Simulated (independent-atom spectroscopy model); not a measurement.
## X-ray reflectivity of Bi₂Se₃ / CoSi₂ / B₄C / InP

Simulated: specular X-ray reflectivity by Parratt recursion with Névot-Croce roughness and Henke factors; no beam divergence or background; θ is the grazing angle of incidence, not 2θ. Photon energy 10000 eV; layers from the top.

```tsv
layer	density (g/cm³)	thickness (nm)	roughness of its top (nm)
Bi₂Se₃	6.01	5.72	0.56
CoSi₂	4.63	6.98	0.12
B₄C	2.29	2.82	0.36
InP	4.81	substrate	0.29
```

(θ (°), log₁₀ R): (0.100, -0.02), (0.150, -0.04), (0.200, -0.08), (0.250, -0.65), (0.300, -0.74), (0.350, -1.37), (0.400, -2.77), (0.450, -1.87), (0.500, -1.80), (0.550, -2.17), (0.600, -3.34), (0.650, -3.12), (0.700, -2.61), (0.750, -2.69), (0.800, -3.21), (0.850, -5.80), (0.900, -3.59), (0.950, -3.31), (1.000, -3.47), (1.050, -4.01), (1.100, -4.90), (1.150, -4.43), (1.200, -4.36), (1.250, -4.65), (1.300, -4.82), (1.350, -4.69), (1.400, -4.85), (1.450, -5.78), (1.500, -5.38), (1.550, -4.73), (1.600, -4.62), (1.650, -4.84), (1.700, -5.46), (1.750, -5.48), (1.800, -5.06), (1.850, -5.01), (1.900, -5.24), (1.950, -5.60), (2.000, -5.53), (2.050, -5.36)

The reflectivity stays below one half from 0.25° on. Away from its ends the grid shows 8 minima deeper than 0.02 in log₁₀ R, and log₁₀ R is -5.4 at 2.05°.
